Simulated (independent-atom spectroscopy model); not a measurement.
## Zr₄Al₃C₆: electron backscattering and penetration

Material: Zr₄Al₃C₆, density 5.365 g/cm³ (from a DFT-relaxed cell). Monte Carlo simulation with 6000 electron tracks, free-atom Dirac elastic cross sections and the Joy-Luo stopping power; no straggling, secondaries or channelling.

Beam tilt 0° from the normal.

```csv
beam (keV),backscatter coefficient,mean exit energy / beam energy,depth holding 99 % of tracks (nm),median deposition depth (nm),radius holding 90 % of exits (nm)
5,0.28,0.69,180,57,94
30,0.29,0.69,3400,1000,1900
50,0.29,0.69,8000,2500,4600
```

Run: 3.2 s of CPU time on 1 thread of Intel(R) Xeon(R) Processor @ 2.60GHz (shared host), peak memory 0.87 GiB.
